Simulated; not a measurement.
SnO$_{2}$:
```yaml
crystal:
  lattice:
    - [4.76850, 0.00000, 0.00000]
    - [0.00000, 4.76850, 0.00000]
    - [0.00000, 0.00000, 3.21143]
  atoms:
    - { symbol: Sn, position: [0.50000, 0.50000, 0.50000] }
    - { symbol: Sn, position: [0.00000, 0.00000, 0.00000] }
    - { symbol: O, position: [0.19371, 0.80629, 0.50000] }
    - { symbol: O, position: [0.80629, 0.19371, 0.50000] }
    - { symbol: O, position: [0.69371, 0.69371, 0.00000] }
    - { symbol: O, position: [0.30629, 0.30629, 0.00000] }
```

Relaxed with PBEsol.

Give the optical modes at the zone centre with their infrared activity from DFPT, PBEsol (plane waves, PAW).

Transverse frequencies, without the LO–TO term; a row sums one degenerate level.

| ω (cm⁻¹) | degeneracy | IR ((D/Å)²/amu) | activity | symmetry |
|---|---|---|---|---|
| 104 | 1 | 0.00 | IR-inactive | B1g |
| 143 | 1 | 0.00 | IR-inactive | B1u |
| 220 | 2 | 19.64 | IR | Eu |
| 271 | 2 | 4.88 | IR | Eu |
| 342 | 1 | 0.00 | IR-inactive | A2g |
| 448 | 1 | 37.79 | IR | A2u |
| 454 | 2 | 0.00 | IR-inactive | Eg |
| 545 | 1 | 0.00 | IR-inactive | B1u |
| 575 | 2 | 44.94 | IR | Eu |
| 607 | 1 | 0.00 | IR-inactive | A1g |
| 732 | 1 | 0.00 | IR-inactive | B2g |

How high does the top mode go among those that the LO–TO term moves?

710 cm⁻¹ for q along x, 710 cm⁻¹ for q along y, 652 cm⁻¹ for q along z.

Space group P4_2/mnm (rutile). The cell was relaxed with PBEsol under the symmetry of its start; phonons on a q-mesh show no instability. Scalar-relativistic: spin–orbit coupling is off unless named, which matters more the heavier the elements.

Potentials: the earlier of the program's two PAW sets. The files were generated under PBE; for other functionals the program regenerates the frozen cores, and for LDA and PBEsol the local potential too.
